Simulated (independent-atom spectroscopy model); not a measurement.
**NdHSe: X-ray fluorescence**

Material: NdHSe, density 6.679 g/cm³ (from a DFT-relaxed cell). Calculated with the Sherman equation for a thick sample under monochromatic light: primary fluorescence only, ideal detector. Only a fixed set of main lines is modelled (Kα, Kβ; from Sc Lℓ, Lη, Lα, Lβ1-4,6,15, Lγ1-3; from Gd Mα and Mβ, which are rough), and Siegbahn partners within 80 eV are merged at their weighted mean. Lines under 1 keV or 0.3 % are left out.

Conditions: 8.048 keV photons, incidence 90°, take-off 30° from the surface.

```csv
energy (keV),assignment,relative intensity,depth (μm)
4.633,Nd Lℓ,3.2,1.5
5.146,Nd Lη,1.4,1.8
5.228,"Nd Lα1,2",100.0,1.8
5.722,Nd Lβ1,62.9,2.1
5.723,Nd Lβ4,6.8,2.1
5.829,Nd Lβ3,10.4,2.2
5.893,Nd Lβ6,1.1,2.2
6.090,"Nd Lβ2,15",20.9,2.3
6.604,Nd Lγ1,8.2,1.6
6.894,"Nd Lγ2,3",2.8,1.5
```

The depth is the 1/e sampling depth of each line in this geometry.

No peak is listed for H, Se: its lines are not excited, lie outside the range or fall under the cut.
